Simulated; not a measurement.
Values for one crystal, relaxed and computed with PBE (plane waves, PAW); other levels are named.

- Volume per atom: 11.98 Å³
- Electronic character: metallic (no gap)
- Density of states at the Fermi level: 0.37 states/eV per atom (mean over ±0.08 eV)
- Bulk modulus (Birch–Murnaghan fit): 223 GPa
- Gap with spin–orbit coupling: none (metallic)
- Pressure derivative B′: 4.3
- Formation energy from the elements (no fitted shifts): -0.79 eV/atom

**Question.** Pick the material that matches.
A) B2Ir, MoSi2 or CaC2 type
B) Ta2C, P4/nmm (Ta on 2a, Ta on 2c, C on 2c)
C) Zr2SiN, P6_3/mmc (Zr on 4f, Si on 2d, N on 2a)
D) Ti3IrC2, P6_3/mmc (Ti on 4f, Ti on 2a, Ir on 2b, C on 4f)

**Answer.** D, Ti3IrC2, P6_3/mmc (Ti on 4f, Ti on 2a, Ir on 2b, C on 4f)

The start of the workflow was typed in or built on a structure type; neither database checked (COD, Materials Project) lists it. Its standing as an ambient phase is unchecked. Symmetry was held in the PBE relaxation; its stability against distortions is not shown here. No spin polarisation was allowed. The references are the lowest solids computed at this level, not always the standard phases. Scalar-relativistic: spin–orbit coupling is off unless named, which matters more the heavier the elements.

Potentials: the earlier of the program's two PAW sets.
